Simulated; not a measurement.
# NiO: settings compared

Launch command:

```bash
dft run input.yaml --threads 1 --pin off --max-ram 2560MiB --backend cpu --events-out ev --progress --plain --runs-dir out
```

input.yaml:

```yaml
crystal:
  lattice:
    - [4.239802, 2.119901, 2.119901]
    - [2.119901, 4.239802, 2.119901]
    - [2.119901, 2.119901, 4.239802]
  atoms:
    - { symbol: Ni, position: [0.0, 0.0, 0.0], spin: 1.4 }
    - { symbol: Ni, position: [0.5, 0.5, 0.5], spin: -1.4 }
    - { symbol: O, position: [0.25, 0.25, 0.25] }
    - { symbol: O, position: [0.75, 0.75, 0.75] }
kpoints:
  mp_grid: { grid: [7, 7, 7], shift: [0, 0, 0] }
magnetization:
  spin_polarized: true
scf:
  occupations: { method: gaussian, width: 0.0475 }
hamiltonian:
  pseudopotentials: { kind: paw }
  xc: pbe
basis:
  ecutwfc: 420
output:
  forces: true
  stress: true
  eigenvalues: true
relax:
  max_steps: 40
  cell: {}
```

Origin of the cell: a known structure type with other elements, at an estimated volume, so it need not be a known compound.

Output of this run (shortened):

```
basis.fft_grid_basis auto: the FFT boxes are laid along the combinations [[1, 0, -1], [0, 1, -1], [0, 0, 1]] of the cell's own vectors, 2.998, 2.998 and 5.193 Å long. The dense box has 24×24×36 points. […]
Pseudopotentials: kind: paw
Pseudopotential: Ni, paw, valence charge 18, recommended cutoff 420 eV (normal), Ni.paw
Pseudopotential: O, paw, valence charge 6, recommended cutoff 420 eV (normal), O.paw
Functional definition: PBE
  exchange = pbe_x(kappa = kappa, mu = beta*pi^2/3)
  correlation = pbe_c(beta = beta)
Crystal: 4 atoms, lattice volume = 38.107 Å³
Basis set: ecut = 420 eV, 707 PW (Γ), FFT grids on a1−a3, a2−a3, a3, exchange–correlation on 48×48×72 points (8 copies of the dense FFT grid, shifted against one another)
Bands: 31, of which v1, the nominal top of the filled ones, is band 24 counted from 1 (23 counted from 0)
Symmetry: 12 space group operations
Space group: R-3m (ITA 166), of the structure as read, at distance tolerance 3.4e-5 Å
[… 8 lines left out …]
Starting moments: Σ|m| = 2.8 μB on 2 of 4 sites
Starting magnetic order: antiferromagnet; a translation exchanges its spin sublattices: spin-degenerate at every k-point
Functional: x = pbe(κ = 0.804, μ = 0.219515), c = pbe(β = 0.066725)
SCF iter   1: F=—  HF=-12810.166941 eV  Δρ=1.27e-1  dr2=1.58e1  dr2_m=3.70e-1  M=0.000 μB ∫|m|=2.375 μB  defer=9
SCF iter   2: F=—  HF=-12811.884235 eV  Δρ=7.05e-2  dr2=2.33e0  dr2_m=6.58e-1  M=0.000 μB ∫|m|=3.067 μB  defer=116
SCF iter   3: F=—  HF=-12811.052408 eV  Δρ=3.95e-2  dr2=2.52e-1  dr2_m=2.88e-1  M=0.000 μB ∫|m|=2.929 μB  defer=119
SCF iter   4: F=—  HF=-12811.852960 eV  Δρ=7.74e-3  dr2=3.96e-2  dr2_m=4.88e-3  M=0.000 μB ∫|m|=3.057 μB  defer=120
SCF iter   5: F=—  HF=-12811.864679 eV  Δρ=5.97e-3  dr2=2.19e-2  dr2_m=1.72e-3  M=0.000 μB ∫|m|=3.078 μB  defer=120
SCF iter   6: F=—  HF=-12811.853002 eV  Δρ=2.49e-3  dr2=7.53e-3  dr2_m=2.32e-4  M=0.000 μB ∫|m|=3.049 μB  defer=121
SCF iter   7: F=—  HF=-12811.854633 eV  Δρ=8.92e-4  dr2=1.13e-4  dr2_m=2.37e-4  M=0.000 μB ∫|m|=3.062 μB  defer=121
SCF iter   8: F=—  HF=-12811.856294 eV  Δρ=3.02e-4  dr2=7.17e-5  dr2_m=1.62e-5  M=0.000 μB ∫|m|=3.061 μB  defer=121
SCF iter   9: F=—  HF=-12811.856472 eV  Δρ=8.72e-5  dr2=8.62e-7  dr2_m=2.05e-6  M=0.000 μB ∫|m|=3.061 μB  defer=121
SCF iter  10: F=—  HF=-12811.856473 eV  Δρ=2.05e-5  dr2=8.90e-8  dr2_m=1.04e-7  M=0.000 μB ∫|m|=3.061 μB  defer=121
SCF iter  11: F=-12811.856473 eV  HF=-12811.856473 eV  Δρ=4.72e-6  dr2=1.24e-8  dr2_m=3.95e-9  M=0.000 μB ∫|m|=3.061 μB
relax step   1: F+E_penalty+E_count = -12811.856473 eV  Δ(F+E_penalty+E_count) = +0.000e0 eV  max|allowed force component| = 0.0 eV/Å  Δτ_max = 0.0000 Å  P = -6.061 GPa  Ω = 38.107 Å³  (11 SC […]
relax step   2: F+E_penalty+E_count = -12811.878161 eV  Δ(F+E_penalty+E_count) = -2.169e-2 eV  max|allowed force component| = 0.0 eV/Å  Δτ_max = 0.0000 Å  P = -2.987 GPa  Ω = 37.453 Å³  energ […]
relax step   3: F+E_penalty+E_count = -12811.886454 eV  Δ(F+E_penalty+E_count) = -8.293e-3 eV  max|allowed force component| = 0.0 eV/Å  Δτ_max = 0.0000 Å  P = +0.168 GPa  Ω = 36.839 Å³  energ […]
relax step   4: F+E_penalty+E_count = -12811.886331 eV  Δ(F+E_penalty+E_count) = +1.231e-4 eV  max|allowed force component| = 0.0 eV/Å  Δτ_max = 0.0000 Å  P = +0.002 GPa  Ω = 36.870 Å³  energ […]
relax step   5: F+E_penalty+E_count = -12811.881384 eV  Δ(F+E_penalty+E_count) = +4.948e-3 eV  max|allowed force component| = 0.0 eV/Å  Δτ_max = 0.0000 Å  P = -0.171 GPa  Ω = 36.870 Å³  stress off target by 1.91e-1 GPa […]
relax step   6: F+E_penalty+E_count = -12811.881548 eV  Δ(F+E_penalty+E_count) = -1.645e-4 eV  max|allowed force component| = 0.0 eV/Å  Δτ_max = 0.0000 Å  P = -0.002 GPa  Ω = 36.838 Å³  energ […]
relax step   7: F+E_penalty+E_count = -12811.881433 eV  Δ(F+E_penalty+E_count) = +1.152e-4 eV  max|allowed force component| = 0.0 eV/Å  Δτ_max = 0.0000 Å  P = -0.004 GPa  Ω = 36.838 Å³  stress off target by 4.84e-3 GPa […]
SCF 7 converged in 7 iterations: F = -12811.881433 eV  dr2 = 8.48e-12
basis re-selected at this cell: Δ(F+E_penalty+E_count) = +1.152e-4 eV, ΔP = -0.002 GPa vs the last step (what re-selecting the basis moved, of the pressure what is left beyond the Pulay corre […]
SCF converged after 7 iterations
Magnetization: 0.0000 μB (24.0000 up, 24.0000 down)
Absolute magnetization: 3.0259 μB (∫|ρ↑−ρ↓|, with the PAW one-centre terms)
Spin contamination: 1.5201 ħ² per cell (⟨S²⟩ above its minimum at these occupations)
Per-site moments (μB) at R_I (Å): [(1.370293, 0.864648), (-1.370293, 0.864648), (2.874e-16, 0.864648), (-3.140e-16, 0.864648)]
Free energy (F): -12811.881433 eV
Harris-Foulkes:  -12811.881433 eV  (|F-HF|=7.28e-12)
Internal energy: -12811.881433 eV  (E = F + TS)
E sigma→0 (E₀):  -12811.881433 eV
Fermi energy:    14.164631 eV
--- Per-component energies (eV) ---
  E_band       = -662.652869
  E_kinetic    = 903.583630
  E_local      = -8037.556836  (includes V_loc(G=0)·N_el)
  E_nonlocal   = 1385.460823
  E_hartree    = 3311.234868
  E_xc         = -311.903800
  E_vxc        = -400.082333  (∫ρ·V_xc dr)
  E_paw        = -3584.767176  (= ΣΔE_a)
  E_vpaw       = -1136.533423  (= ΣTr[D̂ρ^β])
  E_aug_tail   = 0.005839  (compensation charges beyond the density's cutoff)
  E_ewald      = -6477.938781
  E_smearing   = -0.000000  (= −TS)
  Σ components = -12811.881433   (vs F -12811.881433, Δ=0.00e0)
--- Forces (eV/Å), atoms counted from 1 ---
  atom   1  Ni    -0.000000     0.000000    -0.000000
  atom   2  Ni     0.000000     0.000000     0.000000
  atom   3  O     -0.000000    -0.000000    -0.000000
  atom   4  O      0.000000     0.000000     0.000000
  max |Σ_I F_I| component: 0.0 eV/Å
--- Stress (GPa, compression-positive) ---
       -0.003827      -0.000509      -0.000509
       -0.000509      -0.003827      -0.000509
       -0.000509      -0.000509      -0.003827
  P = ⅓ Tr σ = -0.0038 GPa (-0.038 kbar)
--- Relaxed structure (5 steps of the walk, 5 accepted, 2 SCFs on fresh bases) ---
  F+E_penalty+E_count = -12811.881433 eV   max|allowed force component| = 0.0 eV/Å   (the final SCF, on the basis selected at the relaxed cell)
  cell:  # Å, volume = 36.8378 Å³
    - [4.182980, 2.082258, 2.082258]
    - [2.082258, 4.182980, 2.082258]
    - [2.082258, 2.082258, 4.182980]
  atoms:
    - { symbol: Ni, position: [0.0, 0.0, 0.0] }
    - { symbol: Ni, position: [0.5, 0.5, 0.5] }
    - { symbol: O, position: [0.250000, 0.250000, 0.250000] }
    - { symbol: O, position: [0.750000, 0.750000, 0.75] }
```

The same input was run again with these changes:

1. `scf.algorithm` default → direct_min; `scf.occupations.width` 0.0475 → default; `scf.occupations.method` gaussian → tetrahedron; `scf.mixing.algorithm` default → broyden; `scf.mixing.beta` default → 0.9
2. `basis.ecutwfc` 420 → "29.4 Ry"; `magnetization` { spin_polarized: true } → default (starts: off); typed moments: none
3. `scf.algorithm` default → direct_min; `scf.initial_density.chi_scale` default → 0.3; `scf.mixing.preconditioner` default → resta

| run | end | SCF iterations | volume (Å³/atom) | max force component (eV/Å) | gap on mesh (eV) | moment (μB) | ΔE(σ→0) (meV/atom) |
| --- | --- | --- | --- | --- | --- | --- | --- |
| base | converged | 60 | 9.21 | 0.000 | 1.07 | 0.00 | 0 |
| 1 | input refused | 0 | – | – | – | – | – |
| 2 | converged | 44 | 9.00 | 0.000 | none | – | 192.94 |
| 3 | converged | 54 | 9.21 | 0.000 | 1.07 | 0.00 | 0.00 |

Energies are compared only where functional, datasets, charge and starting cell are the same.


Not properties of the system: run 2 (too coarse or loose: spin switched off).

Caveats of the base run: one start, so the magnetic state may not be the lowest; the relaxation held the start's symmetry, so the end may be a saddle point.

Run 2: no spin polarisation, so a magnetic state may lie lower; the cutoff lies below the datasets' advice; the k mesh is coarse if the cell is a metal.

The base run took 23 s on 1 thread of Intel(R) Xeon(R) Platinum 8488C (Sapphire Rapids) (shared host), peak memory 0.44 GiB, from the program's own first density.
